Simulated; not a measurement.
SnGe (CsCl type), relaxed with PBE (plane waves, PAW): a = b = c = 3.6113 Å, α = β = γ = 90.00°.

| Property | Result |
|---|---|
| ΔH_f (eV/atom) | 0.22 |
| B₀ by P(V) fit (GPa) | 54.8 |

Problem. The same phase is relaxed and computed with PBEsol in the same code. What are the cell and these values now?

Solution. a = 3.532 Å, b = 3.532 Å, c = 3.532 Å, α = 90.00°, β = 90.00°, γ = 90.00°.

ΔH_f (eV/atom): 0.17
B₀ by P(V) fit (GPa): 65.7

Constructed cells (a structure type filled with these elements, in neither database checked): SnGe, CsCl type. Unstable at this level: SnGe, CsCl type with PBEsol. All cells were relaxed under the symmetry of their starts (and spin orders); stability against distortions was not tested throughout. Scalar-relativistic: spin–orbit coupling is off unless named, which matters more the heavier the elements.

Potentials: the earlier of the program's two PAW sets. The files were generated under PBE; for other functionals the program regenerates the frozen cores, and for LDA and PBEsol the local potential too.

The program is a plane-wave DFT code.

Formation energies count from the lowest solids of the elements computed at the same level, not from gases.
